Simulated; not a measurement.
Simulated. Plane-wave DFT: an element X is put into a periodic supercell of the crystal below and the atoms relax. X is one of the candidates, and is told by the neutral defect's formation energy over the elements (uncorrected), its moments where the run had spin, and its relaxed neighbours, eight at most.

```
cell
1.0
     2.2098   -5.1021    0.0000
     2.2098    5.1021    0.0000
     0.0000    0.0000    7.7582
Gd In Rh
2 4 2
Direct
  0.0672 0.9328 0.7500
  0.9328 0.0672 0.2500
  0.6448 0.3552 0.0507
  0.3552 0.6448 0.9493
  0.6448 0.3552 0.4493
  0.3552 0.6448 0.5507
  0.2122 0.7878 0.2500
  0.7878 0.2122 0.7500
```

- host atoms in supercell: 24
- functional: r2SCAN
- wave cutoff: 500 eV
- k mesh: 3, 3, 3
- k shift: 0, 0, 0 mesh steps
- gaussian smearing: 0.05 eV
- start displacement: 0 angstrom
- electrons started on: no chosen atoms
- candidate elements: Ca, Sc, Sr, Y, Eu, Lu
- found formation energy: 3.075 eV
- found moment change of cell: 1 muB
- found absolute moment of cell: 46.23 muB
- found largest move from host sites: 0.197 angstrom
- found added atom moment: 0.11 muB

```tsv
supercell vector	supercell times a (host cell vectors)	supercell times b (host cell vectors)	supercell times c (host cell vectors)
A	0	0	1
B	1	2	0
C	-2	-1	0
```

```json
{"change element": "X", "change kind": "on Rh", "change place a (host cell vectors)": "-0.7878", "change place b (host cell vectors)": "0.7878", "change place c (host cell vectors)": "0.25"}
```

```csv
found neighbour element,found neighbour distance (angstrom)
In,2.922
In,2.922
In,2.957
In,2.957
In,2.957
In,2.957
Gd,2.958
Gd,3.248
```

Which element is X?

Lu.

Caveats: Gd without a U keeps its half-filled shell, but its 4f levels lie too near the Fermi level; the atoms kept the symmetry of the start, so a distorted state could lie lower; open f or d shells may hold a state above the lowest; the supercell is small.

Wall times: r2SCAN single point (24 atoms), 65 s; r2SCAN cell relaxation (8 atoms), 2.5 min; r2SCAN relaxation (24 atoms), 6 min. They ran on 8 threads of Intel Xeon Platinum 8581C (Emerald Rapids). Launch command: `dft run input.yaml --threads 8 --pin off --max-ram 14336MiB --backend cpu --events-out ev --progress --plain --runs-dir out`. Each time covers all that its run computed. The machines were shared, so the times are rough. The program was a development build.
